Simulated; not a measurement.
Input and command of a calculation (plane waves; scalar-relativistic PAW potentials unless the input names others):

```yaml
crystal:
  lattice:
    - [3.2403592516, 0.0, 0.0]
    - [0.0, 3.2403592516, 0.0]
    - [0.0, 0.0, 3.2403592516]
  atoms:
    - { symbol: Be, position: [0.0, 0.5, 0.5], spin: 2.0 }
    - { symbol: Be, position: [0.5, 0.0, 0.5] }
    - { symbol: Be, position: [0.5, 0.5, 0.0] }
    - { symbol: Ni, position: [0.0, 0.0, 0.0] }
basis:
  ecutwfc: 420
kpoints:
  mp_grid: { grid: [14, 14, 14] }
hamiltonian:
  xc: pbe
scf:
  occupations: { method: gaussian, width: 0.1 }
  max_iter: 75
output:
  forces: true
  eigenvalues: true
  stress: true
```

```bash
dft run input.yaml --threads 1 --pin off --max-ram 2560MiB --backend cpu --events-out ev --progress --plain --runs-dir out
```

Problem. Will this input run?

Solution. The program refuses it, because of a moment without spin polarisation (crystal.atoms[0].spin: not typed → 2.0). Without that key it is accepted.

Abridged log:
```
Error: inconsistent input (magnetization.spin_polarized): false but per-atom `spin:`, `per_species`, `initial_magnetization`, `magnetic_field`, or `spin_locking` is set
```